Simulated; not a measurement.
A distorted cell of PtS (space group P4_2/mmc):

```
CELL_PARAMETERS angstrom
      6.89175     0.00000     0.00000
      3.44587     3.44587     0.00000
      0.00000     0.00000     6.04660
ATOMIC_POSITIONS crystal
  Pt 0.24468 0.01064 0.50000
  Pt 0.75532 0.98936 0.50000
  Pt 0.74468 0.50000 0.00000
  Pt 0.25532 0.50000 0.00000
  S  0.00000 0.00000 0.75000
  S  0.50000 0.00000 0.75000
  S  0.00000 0.00000 0.25000
  S  0.50000 0.00000 0.25000
```

Computed with LDA (plane waves to 420 eV, PAW, scalar-relativistic). k mesh 10×10×6 (Γ-centred), Fermi-Dirac smearing 0.05 eV. Compression counts positive. PtS is run without spin polarisation. PtS was relaxed with its symmetry unable to fall. Spin-orbit coupling is left out, though Pt is heavy.

Predict the force on every atom, in eV/Å.


```json
[
 {"atom": "Pt1", "Fx": "0.000", "Fy": "0.002", "Fz": "0.000"},
 {"atom": "Pt2", "Fx": "0.000", "Fy": "-0.002", "Fz": "0.000"},
 {"atom": "Pt3", "Fx": "-0.002", "Fy": "0.000", "Fz": "0.000"},
 {"atom": "Pt4", "Fx": "0.002", "Fy": "0.000", "Fz": "0.000"},
 {"atom": "S5", "Fx": "0.000", "Fy": "0.000", "Fz": "0.000"},
 {"atom": "S6", "Fx": "0.000", "Fy": "0.000", "Fz": "0.000"},
 {"atom": "S7", "Fx": "0.000", "Fy": "0.000", "Fz": "0.000"},
 {"atom": "S8", "Fx": "0.000", "Fy": "0.000", "Fz": "0.000"}
]
```

(A displaced cell: forces are minus the slopes of the energy, force constants its curvatures, and phonons follow from these.)
